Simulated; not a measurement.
One crystal and one scan (generalised stacking-fault energy along a line) at two levels, r2SCAN (plane waves to 500 eV, PAW, scalar-relativistic) and PBE (plane waves to 420 eV, PAW, scalar-relativistic), each from its own relaxed cell and on its own mesh. The cell shown is that of r2SCAN.

ZrN (rock salt) is sheared across one {100} plane: the third cell vector gains the shift, so faults repeat every 6.9 Å. The cut lies between planes 2.29 Å apart; the cell height is held.

```
CELL_PARAMETERS angstrom
      3.24314     0.00000     0.00000
      0.00000     3.24314     0.00000
      1.62157     1.62157     6.87974
ATOMIC_POSITIONS crystal
  N  0.00000 0.00000 0.83333
  N  0.33333 0.33333 0.16667
  N  0.66667 0.66667 0.50000
  Zr 0.50000 0.50000 0.83333
  Zr 0.83333 0.83333 0.16667
  Zr 0.16667 0.16667 0.50000
```

In-plane vectors a = (3.243, 0.000) Å, b = (0.000, 3.243) Å, area 10.52 Å². The shift is s times the vector a (length 3.243 Å), so s = 1 restores the start. The shift is rigid: no atom relaxes. γ = [E(shift) − E(0)] / area.

E is the zero-smearing estimate. The PAW data are the program's earlier set. ZrN is run without spin polarisation. ZrN was relaxed with its symmetry unable to fall. Faults lie only 6.9 Å apart, and holding the cell height and the atoms raises γ above its relaxed value. With partly filled bands, the k mesh leaves noise in γ, roughly 0.02 J/m² as judged from a few cases. Percentages come from the unrounded values. Both scans cover s from 0.000 to 0.917.

Results of r2SCAN:

| Property | Result |
|---|---|
| Lattice constant a (Å) | 4.586 |
| Highest computed γ on the line (J/m²) | 4.03 |
| Steepest slope dγ/d(shift) before the first maximum (spline) (GPa) | 39 |
| Position of the highest point | s = 0.500 |
| Local minima between the ends | no computed point is one |

What does PBE give for the same quantities?


| quantity | PBE | r2SCAN − PBE |
|---|---|---|
| Lattice constant a (Å) | 4.595 | -0.009 (-0.2 %) |
| Highest computed γ on the line (J/m²) | 3.83 | +0.20 (+5.1 %) |
| Steepest slope dγ/d(shift) before the first maximum (spline) (GPa) | 37 | +2 (+5 %) |

r2SCAN gives the higher value for: highest computed γ on the line. They agree on: lattice constant a (within 0.2 %). Both give the same position of the highest point: s = 0.500. Neither level is exact: the differences show how much the result hangs on the functional.

(The slope of γ gives the shear force per area between the displaced halves; near zero shift its curvature is an elastic stiffness.)
